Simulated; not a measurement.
TiO2:
```cif
data_O8Ti4
_chemical_formula_sum 'Ti4 O8'
_space_group_name_H-M_alt 'P 1'
_space_group_IT_number 1
_cell_length_a 5.97534
_cell_length_b 3.77137
_cell_length_c 9.04454
_cell_angle_alpha 90.000
_cell_angle_beta 90.000
_cell_angle_gamma 90.000
loop_
_space_group_symop_operation_xyz
  'x, y, z'
loop_
_atom_site_label
_atom_site_type_symbol
_atom_site_fract_x
_atom_site_fract_y
_atom_site_fract_z
_atom_site_occupancy
Ti1 Ti 0.49467 0.25000 0.86395 1
Ti2 Ti 0.50533 0.75000 0.13605 1
Ti3 Ti 0.00533 0.75000 0.36395 1
Ti4 Ti 0.99467 0.25000 0.63605 1
O1 O 0.46752 0.75000 0.91740 1
O2 O 0.53248 0.25000 0.08260 1
O3 O 0.03248 0.25000 0.41740 1
O4 O 0.96752 0.75000 0.58260 1
O5 O 0.74792 0.25000 0.75930 1
O6 O 0.25208 0.75000 0.24070 1
O7 O 0.75208 0.75000 0.25930 1
O8 O 0.24792 0.25000 0.74070 1
```

Relaxed with PBE.

Q: Decompose the optical modes at the zone centre into irreducible representations, and say which are infrared and Raman allowed.

A: Point group mmm: Γ_opt = 6Ag + 3Au + 3B1g + 5B1u + 6B2g + 2B2u + 3B3g + 5B3u. Infrared: B1u, B2u, B3u. Raman: Ag, B1g, B2g, B3g.

Q: Assign frequencies (DFPT, the unnamed program at the PBE level (PAW); without the LO–TO term).

A: Ag 26, B3u 74, Ag 92, Au 117, B2g 162, B1g 167, B3g 177, B2g 202, Ag 220, Au 233, B1u 241, B3g 241, B1g 249, B2u 250, B1u 269, B3u 282, B3u 356, B2g 373, Au 412, B2u 419, B1u 432, Ag 434, B2g 482, B2g 505, Ag 516, B1u 521, B3u 596, Ag 618, B3g 638, B1g 638, B3u 663, B1u 862, B2g 981 cm⁻¹.

Subscripts of B labels follow the axes of the standard setting.

Space group Pnma. The first step of the workflow began from a Materials Project structure, measured or hypothetical; the Crystallography Open Database files this formula in space group No. 62, but the cells were not matched. It is not the phase usual at ambient conditions (space group No. 61, 136, 141). Symmetry was held in the PBE relaxation; phonons on a q-mesh show no instability. No spin polarisation was allowed.

Potentials: the later of the program's two PAW sets.
